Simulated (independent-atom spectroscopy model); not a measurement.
**Li₄Ti₃Co₂Sn₃O₁₆: calculated X-ray and electron spectroscopy data**

Density 4.636 g/cm³ (from a DFT-relaxed cell); formula mass 901 g/mol; mass fractions Li 3.1 %, Ti 15.9 %, Co 13.1 %, Sn 39.5 %, O 28.4 %.

**Electron mean free paths.** Calculated: TPP-2M for λ, Dirac partial waves of free atoms for elastic scattering, and the effective attenuation length L = λ(1 − 0.738 ω), ω being the single-scattering albedo. The TPP-2M gap parameter is set to 0, which shortens the paths if the solid is an insulator. Both formulas are extrapolated above 2 keV.

TPP-2M valence count per formula unit: 142; free-electron plasmon energy 24.6 eV.

| energy (eV) | inelastic λ (nm) | elastic (nm) | transport (nm) | albedo | attenuation length (nm) |
| --- | --- | --- | --- | --- | --- |
| 300 | 0.858 | 0.571 | 1.88 | 0.313 | 0.660 |
| 500 | 1.20 | 0.769 | 3.33 | 0.265 | 0.965 |
| 700 | 1.52 | 0.944 | 5.02 | 0.233 | 1.26 |
| 1000 | 1.99 | 1.18 | 7.97 | 0.200 | 1.70 |
| 2000 | 3.42 | 1.86 | 20.9 | 0.141 | 3.06 |
| 3000 | 4.74 | 2.46 | 37.8 | 0.111 | 4.35 |
| 3620 | 5.53 | 2.81 | 50.3 | 0.099 | 5.12 |
| 6670 | 9.19 | 4.39 | 130 | 0.066 | 8.74 |

**Photoelectron survey.** Simulated survey. Each area is atoms × Dirac-Hartree-Slater cross section × dipole angular factor (unpolarised light) × TPP-2M mean free path, with flat transmission and tabulated elemental binding energies, so there are no chemical shifts. The TPP-2M gap parameter is set to 0, which shortens the paths if the solid is an insulator. Listed are full shells bound by more than 14 eV, with kinetic energy above 150 eV and area above 1 % of the strongest (a doublet is listed only if both partners pass the cuts on binding and kinetic energy, and then whole if its stronger partner passes 1 %); Auger lines and the 2s levels of N, O and F are left out, and shallow levels are bands in real solids.

Conditions: photon energy 1486.7 eV, 60° between source and analyser.

```
binding energy (eV)  assignment  relative intensity
               23.9    Sn 4d5/2                13.5
               24.9    Sn 4d3/2                 9.4
               32.6       Ti 3p                 6.9
               58.7       Ti 3s                 4.1
               58.9    Co 3p3/2                 7.2
               59.9    Co 3p1/2                 3.7
               83.6       Sn 4p                22.5
              101.0       Co 3s                 4.7
              137.1       Sn 4s                 6.7
              453.8    Ti 2p3/2                33.6
              460.2    Ti 2p1/2                17.3
              484.9    Sn 3d5/2                92.7
              493.2    Sn 3d3/2                63.7
              532.0        O 1s               100.0
              560.9       Ti 2s                20.6
              714.6    Sn 3p3/2                50.7
              756.5    Sn 3p1/2                23.8
              778.1    Co 2p3/2                40.9
              793.2    Co 2p1/2                20.8
              884.7       Sn 3s                15.4
              925.1       Co 2s                14.3
```
